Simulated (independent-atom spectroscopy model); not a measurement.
Model calculation of the angle-resolved photoelectron peak ratio of a uniform film on a substrate, with effective attenuation lengths from TPP-2M inelastic mean free paths (nominal band gaps) corrected for elastic scattering by the single-scattering albedo, Dirac-Hartree-Slater cross sections, magic-angle geometry in the dipole approximation. Angles are from the surface normal. Film VO₂ (4.06 g/cm³) on InP (4.81 g/cm³), photon energy 1486.7 eV, peaks V 2p3/2 (film) and In 3d5/2 (substrate).

Attenuation lengths: 1.78 nm for the film peak in the film, 1.88 nm for the substrate peak in the film and 1.98 nm in the substrate.

**Question.** The model is R = R∞·[1 − exp(−d/(L_f cos θ))]/exp(−d/(L_s cos θ)), with L_f and L_s the lengths of the film and substrate peaks in the film, and R∞ = 0.6311 the ratio of the two bulk signals. How thick is the film?

| emission angle (°) | film/substrate ratio |
| --- | --- |
| 0 | 0.523 |
| 10 | 0.533 |
| 20 | 0.567 |
| 30 | 0.633 |
| 40 | 0.750 |
| 45 | 0.841 |
| 50 | 0.969 |
| 55 | 1.15 |

**Answer.** d = 1.1 nm. At normal emission 1 − exp(−d/L_f) = 0.462 and exp(−d/L_s) = 0.557, which gives R ≈ 0.523.
